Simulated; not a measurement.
With PBEsol in a plane-wave PAW code, TaAs2 in the monoclinic phase (C2/m; Ta on 4i, As on 4i, As on 4i) relaxes to a = 9.331 Å, b = 3.370 Å, c = 7.747 Å, β = 119.7°. Against the elements it lies at -0.53 eV/atom, with no fitted shifts.

Electronic character: metallic (no gap).

The bulk modulus is 1450 kbar.

The workflow started from a Materials Project entry (that database holds measured and hypothetical structures alike); the Crystallography Open Database copy checked does not list it. Its standing as an ambient phase is unchecked. The cell was relaxed with PBEsol under the symmetry of its start; whether a distortion lowers the energy is not shown. The run is not spin-polarised. The references are the lowest solids computed at this level, not always the standard phases. Scalar-relativistic: spin–orbit coupling is off unless named, which matters more the heavier the elements.

Potentials: the later of the program's two PAW sets.
